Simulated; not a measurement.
Al₃InN₄: phonons across the zone

Level of theory: DFT PBE, scalar-relativistic, plane waves, PAW. Settings: 420 eV plane-wave cutoff, Γ-centred 8×8×4 mesh, fixed occupations. No spin polarisation. Phonons by linear response, acoustic sum rule imposed.

The cell, relaxed at this level:
```
Al In N
1.0
     3.22076    0.00000    0.00000
     0.00000    3.22076    0.00000
     0.00000    0.00000    9.13873
Al In N
3 1 4
Cartesian
  0.0000 0.0000 6.6855
  0.0000 0.0000 2.4533
  1.6104 1.6104 4.5694
  1.6104 1.6104 0.0000
  1.6104 0.0000 7.7184
  0.0000 1.6104 1.4203
  1.6104 0.0000 3.5124
  0.0000 1.6104 5.6264
```

It was reached by relaxing an invented guess, and it needn't be the stable form of this composition. The q mesh is coarse, so values between its points are rough.

Force constants from linear response on a 2×2×1 q mesh.

Path: Γ–X–M–Γ–Z–R–A–Z | X–R | M–A. Only the points of the 2×2×1 mesh were computed; the rest is interpolation, which is rough on so few points. On the mesh no mode is imaginary. Distance along the path (Å⁻¹), then the branches (cm⁻¹, negative for imaginary):
```
0.000  0 0 0 132 135 223 223 233 308 308 323 472 509 532 588 617 620 621 624 624 649 726 756 789
0.244  49 66 97 136 167 195 222 286 304 310 361 466 507 539 587 616 619 620 622 622 648 719 735 788
0.488  78 114 140 157 197 220 232 292 327 366 422 462 502 553 590 609 613 615 615 618 647 693 708 773
0.732  85 123 156 186 224 240 272 273 363 388 476 488 497 562 588 602 610 611 613 615 646 671 687 741
0.975  85 123 160 197 240 252 274 281 350 410 495 496 503 566 579 608 610 611 611 619 640 668 696 703
1.219  105 127 164 237 261 276 281 299 351 419 492 495 510 566 579 604 608 613 618 618 639 664 692 700
1.463  131 141 170 277 294 321 326 336 373 444 484 489 536 567 582 596 602 607 614 629 644 654 681 692
1.707  135 164 171 314 320 326 352 376 409 444 510 513 559 569 589 592 596 597 607 628 647 649 667 682
1.951  136 171 171 325 340 349 353 353 434 434 533 533 565 570 592 592 597 597 601 624 646 647 659 676
2.296  130 161 165 292 305 328 346 387 412 424 478 509 559 561 590 591 593 599 610 632 649 651 658 704
2.641  108 133 136 215 264 271 330 350 354 388 414 464 538 544 587 597 599 618 618 632 643 668 681 753
2.985  65 90 107 166 182 187 258 297 302 337 367 461 517 534 585 613 616 619 625 626 645 713 719 784
3.330  0 0 0 132 135 223 223 233 308 308 323 472 509 532 588 617 620 621 624 624 649 726 756 789
3.373  12 12 17 131 131 223 223 232 308 308 325 475 509 509 617 617 621 621 624 624 650 711 756 798
3.459  35 35 49 127 127 216 222 222 308 308 337 471 509 509 617 617 621 621 624 624 653 707 758 798
3.545  55 55 80 119 119 192 221 221 309 309 352 464 509 509 616 616 621 621 625 625 659 702 760 797
3.631  70 70 104 110 110 171 221 221 310 310 362 458 509 509 616 616 621 621 625 625 663 697 761 797
3.796  74 75 85 112 145 171 221 235 309 312 367 456 509 514 613 616 621 621 623 625 666 693 764 789
4.040  62 80 98 136 198 220 242 300 302 321 402 453 505 537 600 608 614 618 621 628 662 672 752 769
4.284  84 94 138 171 222 233 274 283 358 363 450 473 500 560 592 599 611 613 616 616 647 662 718 753
4.527  85 129 168 195 233 252 260 264 368 414 486 493 496 575 585 600 602 609 610 611 646 678 685 719
4.771  91 133 170 208 245 259 264 266 367 424 489 491 501 576 583 599 600 611 611 614 650 671 693 703
5.015  121 131 168 251 282 298 307 317 362 434 480 485 524 573 582 593 596 617 622 622 642 664 685 694
5.259  132 153 169 289 308 338 345 366 386 446 490 494 550 570 585 593 593 608 614 627 646 656 672 684
5.503  136 170 172 327 333 334 352 360 432 440 525 525 563 571 592 594 595 595 604 622 648 650 660 676
5.797  136 169 170 322 323 338 350 368 433 435 514 525 563 569 592 593 594 596 606 623 647 653 660 679
6.142  122 153 153 256 280 305 351 376 386 409 440 484 551 553 588 589 597 607 618 626 645 650 682 724
6.487  77 109 127 196 220 259 275 310 322 366 402 451 529 532 593 597 617 620 621 629 652 657 729 762
6.832  67 74 88 127 157 171 232 238 305 318 370 455 513 513 610 616 619 622 623 625 667 690 766 782
7.004  85 123 160 197 240 252 274 281 350 410 495 496 503 566 579 608 610 611 611 619 640 668 696 703
7.090  85 125 161 197 240 252 272 277 353 412 495 495 502 568 579 608 609 610 611 616 642 669 696 704
7.176  85 129 165 197 240 252 267 268 360 416 494 495 498 571 581 606 608 609 610 611 647 670 695 704
7.262  86 133 169 197 240 251 260 262 366 421 493 495 495 575 582 602 603 609 610 611 650 672 694 704
7.348  86 134 171 197 240 251 256 260 368 423 492 493 495 577 583 600 601 609 610 611 651 672 694 704
7.391  136 171 171 326 340 349 353 353 434 434 533 533 565 570 592 592 597 597 601 624 646 647 658 676
7.477  136 171 171 327 340 347 352 352 436 436 533 533 565 571 592 592 596 596 601 623 647 648 658 675
7.563  137 172 172 330 339 344 350 350 438 438 532 532 564 571 593 593 596 596 602 621 648 648 658 675
7.649  137 172 172 333 339 342 350 350 439 439 532 532 564 572 593 593 595 595 602 620 649 649 657 675
```

Timing: the PBE phonon run behind this took 5.5 min on 4 threads of Intel Xeon Platinum 8259CL (Skylake/Cascade Lake), with a peak memory of 1.9 GiB. Command: `dft run input.yaml --threads 4 --pin off --max-ram 8192MiB --backend cpu --events-out ev --progress --plain --runs-dir out`. The host was shared, and the program was a development build.
